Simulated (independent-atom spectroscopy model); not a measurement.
## Ion backscattering of K₂PrAgCl₆

Material: K₂PrAgCl₆, density 2.735 g/cm³ (from a DFT-relaxed cell). Calculated for a thin film: kinematic factor at the mean atomic weight, Rutherford cross section in the laboratory frame with L'Ecuyer screening, area = atoms × cross section. Energy loss, isotope splitting and nuclear resonances are left out, resolution is ideal, and atoms about as light as the ion give no peak.

Conditions: 2 MeV ⁴He ions, scattering angle 120°.

```
energy (keV)  assignment  relative intensity  kinematic factor  cross section (b/sr)
        1423          Cl                49.6            0.7115                 0.655
        1469           K                20.7            0.7347                 0.820
        1789          Ag                63.6            0.8946                  5.04
        1837          Pr               100.0            0.9183                  7.92
```

Problem. How do the shares of the listed intensity compare with the atomic fractions?

Solution. Pr: 42.8 % of the intensity, 10.0 % of the atoms; Ag: 27.2 % of the intensity, 10.0 % of the atoms; Cl: 21.2 % of the intensity, 60.0 % of the atoms; K: 8.8 % of the intensity, 20.0 % of the atoms. The Rutherford cross section grows roughly as Z².
